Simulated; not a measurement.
**Trial structures of GaWN₃**

GaWN₃ was placed in 6 structures, borrowed from other compounds or built from prototypes, and relaxed with PBEsol and then r2SCAN+rVV10, symmetry kept. Energies are static, from a final single point; gaps are the least over its mesh and special points. Computed values alone, no measurements; non-magnetic cells, some hypothetical.

```csv
start,ends in,volume (Å³/atom),"energy, r2SCAN+rVV10 (meV/atom)","gap, r2SCAN+rVV10 (eV)",shaken (PBEsol)
KNbO3 type (No. 160),R3m,13.18,540,metal,falls 445 meV
NaNbO3 type (No. 161),R3c,10.69,43,1.79,not tested
CsInF3 type (No. 225),Pm-3m,12.35,859,metal,not tested
NaFeF3 type (No. 63),Cmcm,10.21,299,metal,not tested
NaNbO3 type (No. 148),R-3,10.60,0,1.86,not tested
KZnF3 type (No. 221),Pm-3m,12.38,859,metal,falls 667 meV
```
Energies count from the lowest cell; the last column tells what a randomly displaced small cell does when relaxed without symmetry, which tests only the distortions that fit it.

Of the symmetric cells the lowest is the one started from NaNbO3 type (No. 148), which ends in R-3 (No. 148), 43 meV an atom below the next (NaNbO3 type (No. 161)). Other structures, not tried here, could lie lower.

The start from CsInF3 type (No. 225) relaxes into the same structure as KZnF3 type (No. 221). The falls are PBEsol's, in meV an atom on the shaken cell's own mesh; a cell that falls isn't a minimum, and its place in the table may change once it distorts.

The cells in order of energy (the first three):
- NaNbO3 type (No. 148): R-3, 10.60 Å³ an atom. Ga has 6 N at 2.00–2.19 Å; W has 6 N at 1.87–2.23 Å and 3 W at 3.05 Å; N has 2 W at 1.87–2.23 Å and 2 Ga at 2.00–2.19 Å.
- NaNbO3 type (No. 161): R3c, 10.69 Å³ an atom. Ga is surrounded by 6 N at 2.00–2.23 Å; W is surrounded by 6 N at 1.86–2.25 Å; N is surrounded by 2 W at 1.86–2.25 Å and 2 Ga at 2.00–2.23 Å.
- NaFeF3 type (No. 63): Cmcm, 10.21 Å³ an atom. Around Ga lie 6 N at 1.98–2.24 Å; around W lie 6 N at 1.98–2.12 Å and 2 W at 2.89 Å; around N lie 2 Ga at 1.98 Å and 2 W at 2.12 Å; around N lie 2 W at 1.98 Å and 2 Ga at 2.24 Å.

The lowest symmetric cell:
```yaml
crystal:
  lattice:
    - [2.55077, 1.47269, 4.70134]
    - [-2.55077, 1.47269, 4.70134]
    - [0.00000, -2.94537, 4.70134]
  atoms:
    - { symbol: Ga, position: [0.64420, 0.64420, 0.64420] }
    - { symbol: Ga, position: [0.35580, 0.35580, 0.35580] }
    - { symbol: W, position: [0.86127, 0.86127, 0.86127] }
    - { symbol: W, position: [0.13873, 0.13873, 0.13873] }
    - { symbol: N, position: [0.05685, 0.76393, 0.43118] }
    - { symbol: N, position: [0.76393, 0.43118, 0.05685] }
    - { symbol: N, position: [0.43118, 0.05685, 0.76393] }
    - { symbol: N, position: [0.94315, 0.23607, 0.56882] }
    - { symbol: N, position: [0.23607, 0.56882, 0.94315] }
    - { symbol: N, position: [0.56882, 0.94315, 0.23607] }
```

Spin-orbit coupling is left out, which matters wherever the heavy atoms make up the band edges.

Wall times with 5 to 10 atoms in the input: r2SCAN+rVV10 single point (6 runs), 5.9 to 48 s each; PBEsol relaxation (8 runs), 6.4 s to 19 min each; r2SCAN+rVV10 relaxation (6 runs), 8.6 s to 3 min each. They ran on 2 to 4 threads of various Arm Neoverse and Intel Xeon processors. Launch command of the longest: `dft run input.yaml --threads 2 --pin off --max-ram 2211MiB --backend cpu --events-out ev --progress --plain --runs-dir out`. This isn't a like-for-like benchmark. The hosts were shared, and the program was a development build.
